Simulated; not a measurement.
Input:

Input:
```yaml
crystal:
  lattice:
    - [3.5064654087, 0.0, 0.0]
    - [0.0, 3.5064654087, 0.0]
    - [0.0, 0.0, 3.5064654087]
  atoms:
    - { symbol: Si, position: [0.0, 0.0, 0.0] }
    - { symbol: Ni, position: [0.0, 0.5, 0.5] }
    - { symbol: Ni, position: [0.5, 0.0, 0.5] }
    - { symbol: Ni, position: [0.5, 0.5, 0.0] }
kpoints:
  mp_grid: { grid: [12, 12, 12] }
  band_path:
    path:
      - [[0.0, 0.0, 0.0], [0.0, 0.5, 0.0], [0.5, 0.5, 0.0], [0.0, 0.0, 0.0], [0.5, 0.5, 0.5], [0.0, 0.5, 0.0]]  # Γ-X-M-Γ-R-X
      - [[0.5, 0.5, 0.5], [0.5, 0.5, 0.0]]  # R-M
    npoints: 18
basis: { xc_grid: 2 }
hamiltonian:
  xc: pbe
  pseudopotentials: { paw: { folder: ./paw }, kind: paw }
scf:
  n_extra_bands: 8
  convergence: { dr2_threshold: 0.0000000001 }
  occupations: { method: gaussian, width: 0.05 }
checkpoint: { write: metal.run }
output:
  forces: true
  stress: true
  eigenvalues: true
  cutoff_correction: 700 eV
  dos:
    e_range: [-15.0, 12.0]
    de: 0.05
    nscf_kmesh: { grid: [18, 18, 18] }
    projected: { site_lists: { cell: [Ni, Si] } }
```

Output (shortened):

```
Pseudopotential: Si, paw, valence charge 4
Pseudopotential: Ni, paw, valence charge 18
Functional definition: PBE
Crystal: 4 atoms, lattice volume = 43.113 Å³
Basis set: ecut = 420 eV, 847 PW (Γ), exchange–correlation on 48×48×48 points (8 copies of the dense FFT grid, shifted against one another)
Bands: 37, of which v1, the nominal top of the filled ones, is band 29 counted from 1 (28 counted from 0)
Symmetry: 48 space group operations
Space group: Pm-3m (ITA 221), of the structure as read, at distance tolerance 3.5e-5 Å
k-points: 84 of 1728
SCF iter   1: F=—  HF=-18157.479278 eV  |F-HF|=—  |Δ(HF+E_count)|=         —  Δρ=7.48e-2  dr2=2.73e0  ethr=3.10e-3  ⟨swp⟩=5.1  Hψ=11279  notcnv=0  defer=10
preconditioner: auto → Kerker (q_TF=auto, 2.867 Å⁻¹)
SCF iter   2: F=—  HF=-18157.084508 eV  |F-HF|=—  |Δ(HF+E_count)|=   3.95e-1  Δρ=3.57e-2  dr2=9.22e-1  ethr=3.10e-3  ⟨swp⟩=2.0  Hψ=4249  notcnv=0  defer=191
SCF iter   3: F=—  HF=-18156.853653 eV  |F-HF|=—  |Δ(HF+E_count)|=   2.31e-1  Δρ=1.95e-2  dr2=1.95e-1  ethr=1.59e-3  ⟨swp⟩=2.3  Hψ=4468  notcnv=0  defer=191
SCF iter   4: F=—  HF=-18156.813237 eV  |F-HF|=—  |Δ(HF+E_count)|=   4.04e-2  Δρ=3.10e-3  dr2=2.68e-3  ethr=3.36e-4  ⟨swp⟩=2.8  Hψ=4684  notcnv=0  defer=192
SCF iter   5: F=—  HF=-18156.812976 eV  |F-HF|=—  |Δ(HF+E_count)|=   2.61e-4  Δρ=6.97e-4  dr2=2.78e-4  ethr=4.61e-6  ⟨swp⟩=2.1  Hψ=6089  notcnv=0  defer=184
SCF iter   6: F=—  HF=-18156.812933 eV  |F-HF|=—  |Δ(HF+E_count)|=   4.29e-5  Δρ=1.65e-4  dr2=1.46e-5  ethr=4.80e-7  ⟨swp⟩=2.0  Hψ=4344  notcnv=0  defer=184
SCF iter   7: F=—  HF=-18156.812767 eV  |F-HF|=—  |Δ(HF+E_count)|=   1.66e-4  Δρ=7.69e-5  dr2=2.35e-6  ethr=2.51e-8  ⟨swp⟩=2.1  Hψ=5133  notcnv=0  defer=184
SCF iter   8: F=—  HF=-18156.812756 eV  |F-HF|=—  |Δ(HF+E_count)|=   1.06e-5  Δρ=2.41e-5  dr2=2.90e-7  ethr=4.06e-9  ⟨swp⟩=2.1  Hψ=4376  notcnv=0  defer=184
SCF iter  11: F=-18156.812756 eV  HF=-18156.812756 eV  |F-HF|=3.64e-12  |Δ(HF+E_count)|=  8.37e-11  Δρ=1.48e-7  dr2=6.48e-12  ethr=1.00e-12  ⟨swp⟩=8.9  Hψ=14126  notcnv=0
SCF 1 converged in 11 iterations: F = -18156.812756 eV  dr2 = 6.48e-12
NSCF: frozen V_eff on 110 k-points
NSCF: frozen V_eff on 220 k-points
SCF converged after 11 iterations
Free energy (F): -18156.812756 eV
Harris-Foulkes:  -18156.812756 eV  (|F-HF|=3.64e-12)
Internal energy: -18156.809739 eV  (E = F + TS)
E sigma→0 (E₀):  -18156.811247 eV
Entropy (-TS):   -0.003017 eV (-0.754 meV/atom)
Estimated correction to a cutoff of 700 eV: -0.014519 eV
Fermi energy:    17.320416 eV
--- Per-component energies (eV) ---
  E_band       = -855.275018
  E_kinetic    = 1068.049660
  E_local      = -9524.535036  (includes V_loc(G=0)·N_el)
  E_nonlocal   = -334.139935
  E_hartree    = 5111.256941
  E_xc         = -398.706204
  E_vxc        = -489.686865  (∫ρ·V_xc dr)
  E_paw        = -5480.914913  (= ΣΔE_a)
  E_vpaw       = -1797.479350  (= ΣTr[D̂ρ^β])
  E_aug_tail   = 0.002893  (compensation charges beyond the density's cutoff)
  E_ewald      = -8597.823145
  E_smearing   = -0.003017  (= −TS)
  E_closure    = 0.000000  (closes the sum)
  Σ components = -18156.812756   (vs F -18156.812756, Δ=0.00e0)
  [band-id]    e_kinetic+e_local+e_nonlocal+2·e_hartree+e_vxc+e_vpaw+e_augmentation_tail = -855.274750   (vs E_band -855.275018, Δ=2.68e-4)
--- Forces (eV/Å), atoms counted from 1 ---
  atom   1  Si     0.00000000     0.00000000     0.00000000
  atom   2  Ni     0.00000000     0.00000000     0.00000000
  atom   3  Ni     0.00000000     0.00000000     0.00000000
  atom   4  Ni     0.00000000     0.00000000     0.00000000
  max |Σ_I F_I| component: 0.0 eV/Å
--- Stress (GPa, compression-positive) ---
       -0.007672       0.000000       0.000000
        0.000000      -0.007672       0.000000
        0.000000       0.000000      -0.007672
  P = ⅓ Tr σ = -0.0077 GPa (-0.077 kbar)
--- Band table (eV; the first three rows and the last of 84) ---
  k-point 0: bands = ["-85.8561", "-85.8195", "-85.8195", "-46.3314", "-46.3314", "-46.3314", "-46.2750", "-46.2750", "-46.2750", "-46.1123", "-46.1123", "-46.1123", "5.3385", "12.4009", "13.2415", "13.2415", "13.7664", "13.7664", "13.7664", "15.7749", …
  k-point 1: bands = ["-85.8555", "-85.8201", "-85.8195", "-46.3301", "-46.3301", "-46.3296", "-46.2754", "-46.2754", "-46.2751", "-46.1143", "-46.1131", "-46.1131", "5.4200", "12.4178", "13.1220", "13.2997", "13.7591", "13.7591", "13.7903", "15.5939", …
  k-point 2: bands = ["-85.8539", "-85.8217", "-85.8195", "-46.3264", "-46.3264", "-46.3247", "-46.2767", "-46.2767", "-46.2755", "-46.1200", "-46.1156", "-46.1156", "5.6616", "12.3054", "12.8886", "13.4680", "13.7327", "13.7327", "13.8591", "15.3333", …
  k-point 83: bands = ["-85.8316", "-85.8316", "-85.8316", "-46.3555", "-46.3555", "-46.3555", "-46.2788", "-46.2212", "-46.2212", "-46.2212", "-46.0800", "-46.0800", "9.1443", "13.0204", "13.0204", "13.0204", "13.5488", "13.5488", "13.5488", "15.1117", …
```

Cost: very roughly 50 core-seconds on shared cores.

The cell was relaxed with PBE under the symmetry of its start. The run is not spin-polarised.

Potentials: the earlier of the program's two PAW sets.

The program is a plane-wave DFT code.
